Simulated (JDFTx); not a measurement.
System: InPt3(100) (Pm-3m bulk; lattice of mp-20516, not re-optimised at this level), 1x1 cell of 6 atoms in 3 planes (In/Pt outermost, slab composition In2Pt4), area 16.15 Å² a face, 4.0 Å between the outermost planes in a cell 20.0 Å high; k mesh 6×6×1, Fermi width 0.01 Ha, no spin polarisation. Whether this polymorph is the ambient one wasn't checked.

Method: PBE, GBRV ultrasoft potentials, plane waves to 20/100 Ha, in a modified build of JDFTx. Vacuum. The outer atoms relax from bulk positions, keeping the cell's symmetry; the lattice is not PBE's own optimum in this code, and that strain can shift the moves by a few hundredths of an ångström. Input:

```
lattice \
  7.5940723017 0.0000000000 0.0000000000 \
  0.0000000000 7.5940723017 0.0000000000 \
  0.0000000000 0.0000000000 37.7945224925
coords-type Lattice
ion In 0.0000000000 0.0000000000 -0.1004652500 1
ion In 0.0000000000 0.0000000000 0.1004652500 1
ion Pt 0.5000000000 0.5000000000 -0.1004652500 1
ion Pt 0.0000000000 0.5000000000 0.0000000000 0
ion Pt 0.5000000000 0.0000000000 0.0000000000 0
ion Pt 0.5000000000 0.5000000000 0.1004652500 1
ion-species pseudo/in_pbe_v1.4.upf
ion-species pseudo/pt_pbe_v1.4.upf
elec-cutoff 20 100
elec-ex-corr gga-PBE
coulomb-interaction Slab 001
coulomb-truncation-embed 0 0 0
kpoint-folding 6 6 1
elec-smearing Fermi 0.01
lcao-params 10
elec-n-bands 58
electronic-scf nIterations 100 energyDiffThreshold 1e-07
ionic-minimize nIterations 10 energyDiffThreshold 1e-5 knormThreshold 4e-4
dump-name vac.$VAR
dump End State Ecomponents EigStats BandEigs Forces ElecDensity IonicPositions Fillings Kpoints Dtot
```

Task: How far do the free atoms of the upper face move along the normal, and how much energy is released?

Result: In (atom 2) 0.18 Å, Pt (atom 6) -0.10 Å (positive: outward). The free energy falls by 0.220 eV per cell, 109 mJ/m².
